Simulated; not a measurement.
Starting cell, hypothetical SiO2 (CdI2 type):

```
CELL_PARAMETERS angstrom
      2.67011     0.00000     0.00000
     -1.33506     2.31239     0.00000
      0.00000     0.00000     4.50843
ATOMIC_POSITIONS crystal
  Si 0.00000 0.00000 0.00000
  O  0.66667 0.33333 0.20218
  O  0.33333 0.66667 0.79782
```

Scan: atom 2 (O, nearest neighbour Si at 1.791 Å; its periodic images, 2.7 Å or more away, move with it) is displaced along Cartesian [111], direction (0.577, 0.577, 0.577) in Cartesian axes, by s. The other atoms stay.

Level of theory: PBEsol-D3(BJ) (plane waves to 420 eV, PAW, scalar-relativistic). k mesh 11×11×6 (Γ-centred), Fermi-Dirac smearing 0.05 eV. E stands for the smeared free energy. SiO2 was placed on the CdI2 prototype; in this space group it isn't among the measured cells at hand, so it is a hypothetical phase, unless it forms under other conditions; the measured ambient cells at hand have space group No. 92 or 136 or 152 or 180. SiO2 was relaxed with its symmetry unable to fall. ΔE is measured from the undisplaced structure.

The scan covers s from -0.180 to 0.180 Å in 11 points.

Question: Is this a single well or a double well?

Answer: A single well with its minimum at or next to zero displacement.

Question: Is the energy the same for displacements of ±0.180 Å, and if not, which side lies higher?

Answer: Not even: the negative side lies higher at ±0.180 Å. With its periodic images moving along, the atom's site symmetry in this cell is 3m..

Question: What force acts on the atom along the line at s = -0.180 Å?

Answer: 4.64 eV/Å.

Question: What is the energy change at s = 0.180 Å?

Answer: 217 meV/cell.

Question: What is the force constant k = d²E/ds² of this move at s = 0?

Answer: 17.1 eV/Å².

(A displaced cell: forces are minus the slopes of the energy, force constants its curvatures, and phonons follow from these.)
